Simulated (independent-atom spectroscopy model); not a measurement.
**Ion backscattering of Sr₂YbNbO₆**

Material: Sr₂YbNbO₆, density 6.11 g/cm³ (from a DFT-relaxed cell). Simulated ion backscattering from a thin film (Rutherford cross sections with L'Ecuyer screening, mean atomic weights, no energy loss or resonances); ideal resolution, and atoms about as light as the ion give no peak.

Conditions: 1.5 MeV ⁴He ions, scattering angle 170°.

| energy (keV) | assignment | relative intensity | kinematic factor | cross section (b/sr) |
| --- | --- | --- | --- | --- |
| 544 | O | 7.0 | 0.3625 | 0.132 |
| 1251 | Sr | 59.4 | 0.8340 | 3.33 |
| 1264 | Nb | 34.6 | 0.8427 | 3.88 |
| 1368 | Yb | 100.0 | 0.9123 | 11.2 |
